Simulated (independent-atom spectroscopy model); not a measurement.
Model calculation of the refractive index n = 1 − δ + i β from Henke atomic scattering factors, independent atoms; the tables cover 30 eV to 30 keV.

The intended calculation: Zr₃Sc, density 5.605 g/cm³, photon energy 22162.9 eV.

Question: This was typed. What does the program do?

```yaml
formula: Zr3Sc
density: -5.605   # g/cm3
photon_energy: 22162.9   # eV
```

Answer: It refuses the input: density must be positive. The density has a minus sign. The sound input gives δ = 2.077e-06 and β = 1.239e-07.
